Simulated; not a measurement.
A plane-wave DFT run (scalar-relativistic PAW potentials unless the input names others): input and command.

```yaml
crystal:
  lattice:
    - [0.0, 4.1731914409, 4.1731914409]
    - [4.1731914409, 0.0, 4.1731914409]
    - [4.1731914409, 4.1731914409, 0.0]
  atoms:
    - { symbol: K, position: [0.75, 0.75, 0.75], spin: 2.0 }
    - { symbol: K, position: [0.25, 0.25, 0.25] }
    - { symbol: Li, position: [0.5, 0.5, 0.5] }
    - { symbol: As, position: [0.0, 0.0, 0.0] }
    - { symbol: F, position: [0.7516145763, 0.2483854237, 0.2483854237] }
    - { symbol: F, position: [0.2483854237, 0.2483854237, 0.7516145763] }
    - { symbol: F, position: [0.2483854237, 0.7516145763, 0.7516145763] }
    - { symbol: F, position: [0.2483854237, 0.7516145763, 0.2483854237] }
    - { symbol: F, position: [0.7516145763, 0.2483854237, 0.7516145763] }
    - { symbol: F, position: [0.7516145763, 0.7516145763, 0.2483854237] }
basis:
  ecutwfc: 420
kpoints:
  mp_grid: { grid: [6, 6, 6] }
hamiltonian:
  xc: pbe
scf:
  occupations: { method: gaussian, width: 0.05 }
  max_iter: 50
output:
  forces: true
  eigenvalues: true
  stress: true
```

```bash
dft run input.yaml --threads 2 --pin off --max-ram 5120MiB --backend cpu --events-out ev --progress --plain --runs-dir out
```

**Question.** What is wrong with this input?

**Answer.** The program refuses it, because of a moment without spin polarisation (crystal.atoms[0].spin: not typed → 2.0). Without that key it is accepted.

Abridged log:
```
Error: inconsistent input (magnetization.spin_polarized): false but per-atom `spin:`, `per_species`, `initial_magnetization`, `magnetic_field`, or `spin_locking` is set
```